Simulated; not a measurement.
**CmPt2: all-electron results**

```xyz
6
Lattice="0.0000 3.8125 3.8125 3.8125 0.0000 3.8125 3.8125 3.8125 0.0000" Properties=species:S:1:pos:R:3 pbc="T T T"
Cm    3.8125    3.8125    3.8125
Cm    5.7188    5.7188    5.7188
Pt    0.9531    0.9531    0.9531
Pt    0.9531    2.8594    2.8594
Pt    2.8594    2.8594    0.9531
Pt    2.8594    0.9531    2.8594
```

Atom numbers follow the list: Cm1, Cm2, Pt3, Pt4, Pt5, Pt6.

Conventional cell: a = 7.625 Å, b = 7.625 Å, c = 7.625 Å, α = 90.00°, β = 90.00°, γ = 90.00°. Around Cm (atom 1) lie 12 Pt at 3.16 Å and 4 Cm at 3.30 Å. Around Pt (atom 3) lie 6 Pt at 2.70 Å.

The cell comes from COD entry 1524327, which wasn't checked; take it as a given geometry.

Semilocal functionals without a Hubbard term describe localised f shells poorly; where the shell is localised, the real material differs.

Runs of this kind can end on a higher state of the open shell or of the magnetic order, so this needn't be the ground state of the method.

Spin–orbit coupling is left out, though it moves levels of the heavy atoms by tenths of an eV or more.

All numbers are computed: DFT, PBE, all-electron LAPW, scalar-relativistic; DFT, PBE, PAW with the program's default frozen-core files, scalar-relativistic.

For LAPW: a Γ-centred 7×7×7 k mesh, Fermi–Dirac smearing of 0.05 eV, basis error target 1 meV/atom, spin-polarised from start moments Cm1 7, Cm2 7 μB. PAW takes a cutoff of 420 eV at this cell. The runs share mesh, smearing and spin set-up. Values come from LAPW unless marked.

```json
{"Pressure at this cell": "8.46 GPa", "Volume per atom": "18.47 Å³"}
```

Task: Predict this quantity. Density of states at the Fermi level (0.2 eV bin).

Result: 1.86 states/eV per cell.

Task: Predict this quantity. Bader charges (from the PAW run).

Result: Cm1 +1.34, Pt3 -0.67 e.

Task: Give the computed value. Moment of the cell.

Result: 13.97 μB.

Task: Give the computed value. Moments in the spheres.

Result: Cm1 6.72, Pt3 0.04 μB.

Task: Band gap: what does the calculation give?

Result: none: bands cross the Fermi level, a metal.

Task: Predict this quantity. Löwdin charges (with 0.54 e of the cell spilling out of the atomic basis, so their sizes and signs hang on that basis).

Result: Cm1 -0.27, Pt3 0.27 e.

Of two timed runs behind this (inputs of 6 atoms), the shorter needed 43 s of wall time and the longer 6 min, on 2 threads (processor not recorded). The program was a development build.
